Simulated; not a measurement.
## TiH6: balancing the decomposition

The calculation used an electronic-structure code, DFT PBE, scalar-relativistic, plane waves, PAW. All cells share a 420 eV cutoff and Γ-centred k meshes spaced at most about 0.3 Å⁻¹ (about 0.25 or finer for metals, 2π included). No spin polarisation.

Energies over the elements count from the elements' standard structures at the same level (H₂ as a molecule), with no fitted energy shifts.

These are static total energies at zero pressure. With hydrogen, zero-point motion can shift formation energies by some tens of meV/atom.

A trial structure of TiH6 (reached from: random cell; relaxed: space group P6/mmm (No. 191), a = 3.787 Å, c = 2.706 Å) has a formation energy of 0.386 eV/atom. At its composition the lowest mixture among the elements and 7 reference phases computed alike (others may be missing) consists of these:

```csv
phase,source,ΔE_f (eV/atom)
H2 (gas),element,0.000
TiH2 (I4/mmm),Materials Project,-0.494
```

Q: Write the balanced decomposition and find its energy per atom, per formula unit and per mole of formula units.

A: Balancing Ti and H gives TiH6 → 2 H2 + TiH2. The left side holds 7 atoms, and the products take 4/7 (H2) and 3/7 (TiH2) of them. The mixture therefore lies at 4/7 × (0.000) + 3/7 × (-0.494) = -0.212 eV/atom. The reaction energy is -0.212 − (0.386) = -0.598 eV/atom. Times 7 atoms that is -4.186 eV per TiH6, and times 96.485 it is -404 kJ per mole of TiH6. Decomposition is downhill, so the trial structure is unstable against this mixture. Entropy of the gas would favour the products further at finite temperature.
